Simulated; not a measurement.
ScPt3S: balancing the decomposition

The calculation used DFT PBE, scalar-relativistic, plane waves, PAW. All cells share a 420 eV cutoff and Γ-centred k meshes spaced at most about 0.3 Å⁻¹ (about 0.25 or finer for metals, 2π included). No spin polarisation.

Energies over the elements count from the elements' standard structures at the same level, with no fitted energy shifts.

These are static total energies at zero pressure. Spin–orbit coupling, which can matter for Pt, is left out. A magnetic state wasn't ruled out in cells without spin, among them ScPt3S P4mm. The reference form of S is held partly by dispersion forces, which this level lacks.

A trial structure of ScPt3S (reached from: CeBPt3 type (P4mm); relaxed: space group P4mm (No. 99), a = 3.974 Å, c = 5.740 Å) has a formation energy of -0.651 eV/atom. At its composition the lowest mixture among the elements and 7 reference phases computed alike (others may be missing) consists of these:

| phase | source | ΔE_f (eV/atom) |
| --- | --- | --- |
| PtS (P4_2/mmc) | Materials Project | -0.436 |
| ScPt3 (Pm-3m) | COD | -1.044 |
| Sc2S3 (Fddd) | Materials Project | -1.936 |

Problem. Write the balanced decomposition and find its energy per atom, per formula unit and per mole of formula units.

Solution. Balancing Sc, Pt and S gives 9 ScPt3S → 6 PtS + 7 ScPt3 + Sc2S3. The left side holds 45 atoms, and the products take 12/45 (PtS), 28/45 (ScPt3) and 5/45 (Sc2S3) of them. The mixture therefore lies at 12/45 × (-0.436) + 28/45 × (-1.044) + 5/45 × (-1.936) = -0.981 eV/atom. The reaction energy is -0.981 − (-0.651) = -0.330 eV/atom. Times 5 atoms that is -1.650 eV per ScPt3S, and times 96.485 it is -159 kJ per mole of ScPt3S. Decomposition is downhill, so the trial structure is unstable against this mixture.
